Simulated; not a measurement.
The computed numbers are results of PBEsol, scalar-relativistic (no spin polarisation) in a plane-wave PAW code at 600 eV, 6×6×4 k-mesh, Gaussian smearing of 0.05 eV. The datasets are the program's generated set soft_2.

A crystal of composition LiX, relaxed at this level of theory, gives this pattern between 10° and 80°.

Cu Kα1 powder pattern (kinematic, no thermal factors).
```csv
2θ (°),relative intensity
22.04,25
23.78,26
25.08,100
32.64,18
38.67,24
42.61,27
44.95,4
45.90,29
46.65,20
48.67,4
51.48,5
54.03,4
58.89,11
60.76,3
62.14,17
63.82,11
66.20,5
66.65,8
68.40,2
69.98,4
72.69,12
75.08,7
76.35,1
79.80,5
```

Problem. Which lattice and cell does the pattern come from?

Solution. Hexagonal, space group P6_3mc (No. 186), a = 4.653 Å, b = 4.653 Å, c = 7.478 Å, α = 90.00°, β = 90.00°, γ = 120.00°. The line positions fix the lattice at most, not the space group, and lines under 1 % of the strongest aren't listed; this is the group of the computed cell.

The calculation on LiX, where X is one element, gave:

```yaml
Band_gap: 3.07 eV
Smallest_direct_gap: 3.07 eV
Formation_energy_from_the_elements_0_K_uncorrected: -1.00 eV/atom
Bulk_modulus_Birch–Murnaghan: 14.4 GPa
Pressure_derivative_B0′: 4.4
```

Sites: X on 2b, Li on 2b.

Problem. Which element is X?
A. Bi
B. At
C. Fr

Solution. B. X is At, so the compound is LiAt.

The start was a prototype's sites filled with these elements, not a measured cell.

Kohn–Sham gaps of semilocal functionals lie under measured ones, often by a third or more. Spin–orbit coupling, which matters for such heavy elements, is left out. The cutoff lies a little under the one recommended for one of the datasets.

Cost: one of the runs behind this, the PBEsol single point (4 atoms in its input), took 58 s (wall time) on 4 threads of Arm Neoverse N1, with a peak memory of 1.1 GiB. Launch command: `dft run input.yaml --threads 4 --pin off --max-ram 4096MiB --backend cpu --events-out ev --progress --plain --runs-dir out`. The host was shared, so the time is rough. The program was a development build.
